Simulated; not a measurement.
# Property card for two-dimensional Ti₃C₂Cl₂

Ti$_{3}$C$_{2}$Cl$_{2}$:
```xyz
7
Lattice="3.1894 0.0000 0.0000 -1.5947 2.7621 0.0000 0.0000 0.0000 42.0000" Properties=species:S:1:pos:R:3 pbc="T T F"
Cl     0.0000     0.0000    17.0017
Ti     0.0000     1.8414    18.7088
C      1.5947     0.9207    19.7353
Ti     0.0000     0.0000    21.0000
C      0.0000     1.8414    22.2647
Ti     1.5947     0.9207    23.2912
Cl     0.0000     0.0000    24.9983
```
Free-standing layer in the xy plane with vacuum along z and no interaction between images.

Method: PBE (plane waves, PAW). Lattice and atoms are relaxed at this level; other levels are named.

### Structure

| Property | Value |
|---|---|
| In-plane lattice | a = 3.189 Å |
| Distance between the outermost nuclei | 8.00 Å |

### Electronic structure

| Item | Result |
|---|---|
| Electronic character | metallic |
| Work function | 4.52 eV |

### Phonons

| Item | Result |
|---|---|
| Highest zone-centre frequency | 640 cm⁻¹ |
| Dynamical stability at Γ | no clearly imaginary mode |

Space group P-3m1 (M3X2T2 MXene-type). The layer was typed in or built on a layer type; whether it exists free-standing was not checked. The PBE relaxation kept the symmetry of its start. No spin polarisation was allowed. Without spin polarisation and U, an open-shell compound can come out a false metal. As this level gives no gap, phonon frequencies hold no LO–TO term and depend on the k-mesh and smearing (Fermi–Dirac, 0.1 eV here).

Potentials: the later of the program's two PAW sets.
